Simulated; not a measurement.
## CmAs, relaxed from a CuPt-type start to space group Fm-3m (read at 0.02 Å)

Method: PBEsol, scalar-relativistic; collinear spin; PAW, 420 eV, Γ-centred 10×10×10 mesh, 0.05 eV Gaussian smearing. The datasets are the program's generated set soft_2.

```cif
data_structure
_symmetry_space_group_name_H-M 'Fm-3m'
_symmetry_Int_Tables_number 225
_cell_length_a 5.8195
_cell_length_b 5.8195
_cell_length_c 5.8195
_cell_angle_alpha 90.000
_cell_angle_beta 90.000
_cell_angle_gamma 90.000
_cell_volume 197.09
loop_
_atom_site_label
_atom_site_type_symbol
_atom_site_symmetry_multiplicity
_atom_site_Wyckoff_symbol
_atom_site_fract_x
_atom_site_fract_y
_atom_site_fract_z
_atom_site_occupancy
Cm1 Cm 4 b 0.00000 0.50000 0.00000 1
As1 As 4 a 0.00000 0.00000 0.00000 1
```

The start was a prototype's sites filled with these elements; the Crystallography Open Database holds the compound in this structure.

Magnetic state: ferromagnetic, site spin moments Cm 6.65; As -0.08 μB.

Q: Which orbitals carry the states at the Fermi level, and how many states are there?

A: Within 0.1 eV of it: Cm 6d 53 %, As 4p 27 %, Cm 5f 18 % (shares among the projected shells). The density of states at the Fermi level is about 0.34 states/eV per cell, averaged over 0.3 eV.

Density of states (tetrahedra, averaged over 0.4 eV; states/eV per cell of 2 atoms; energy in eV from the Fermi level; projections on Löwdin-orthogonalised atomic orbitals, summed over sites):

```tsv
E	total	Cm 5f up	Cm 5f down	As 4p	Cm 6d up	Cm 6d down
-4.85	0.1	0.0	0.0	0.1	0.0	0.0
-4.45	0.5	0.0	0.0	0.2	0.1	0.0
-4.05	1.1	0.1	0.0	0.5	0.2	0.1
-3.65	1.4	0.3	0.0	0.7	0.1	0.1
-3.25	1.8	0.9	0.0	0.6	0.0	0.1
-2.85	11.7	10.3	0.0	0.9	0.3	0.1
-2.45	5.5	4.6	0.0	0.5	0.2	0.0
-2.05	3.8	0.5	0.1	1.9	0.5	0.6
-1.65	3.5	0.4	0.1	1.8	0.5	0.6
-1.25	1.9	0.2	0.2	1.0	0.4	0.2
-0.85	0.6	0.1	0.0	0.3	0.2	0.0
-0.45	0.3	0.0	0.0	0.2	0.1	0.0
-0.05	0.3	0.0	0.0	0.1	0.1	0.1
0.35	0.9	0.0	0.4	0.1	0.1	0.3
0.75	4.2	0.0	3.5	0.1	0.2	0.3
1.15	11.1	0.0	10.4	0.1	0.3	0.2
1.55	2.2	0.0	1.5	0.2	0.3	0.2
1.95	1.0	0.0	0.3	0.1	0.4	0.1
2.35	1.2	0.0	0.2	0.2	0.5	0.2
2.75	1.2	0.0	0.1	0.1	0.5	0.3
3.15	1.4	0.0	0.1	0.1	0.6	0.3
3.55	2.0	0.0	0.1	0.2	0.9	0.5
3.95	2.3	0.0	0.1	0.2	1.1	0.5
4.35	2.4	0.0	0.1	0.2	1.0	0.6
4.75	1.7	0.0	0.0	0.2	0.3	0.8
5.15	2.7	0.0	0.0	0.3	0.9	1.0
```

Formal charges Cm³⁺, As³⁻ leave Cm³⁺ with an open 5f⁷ shell. The run still finds no gap: within 0.1 eV of the Fermi level the projected states are 53 % Cm 6d, 27 % As 4p, 18 % Cm 5f.

Hund's first rule gives Cm³⁺ with 7 f electrons 7 unpaired spins, a spin moment of 7 μB; the run has 6.65 μB on Cm (atomic spheres) and 7.15 f electrons on orthogonalised orbitals. The moment is close to the ion's, so in this run the shell is localised and nearly fully polarised.

Without a U the 5f levels of Cm lie too near the Fermi level, so their share of the states there, and what hangs on it, is overstated. Spin–orbit coupling, which matters for such heavy elements, is left out. The run wasn't fully tested for a lower electronic state. Site moments are of spin, integrated over atomic spheres. Only parallel moments were tried, so the real magnetic order may be another. The relaxed cell is 4 % smaller in volume than the cell of this structure in the Crystallography Open Database (25.68 Å³/atom, 1975).

Time and hardware: a run of the calculation behind this (2 atoms in its input, 2 SCF iterations) took 27 s of wall time on 4 threads (processor not recorded). Launch command: `dft run input.yaml --threads 4 --pin off --max-ram 4096MiB --backend cpu --events-out ev --progress --plain --runs-dir out`. The program was a development build.
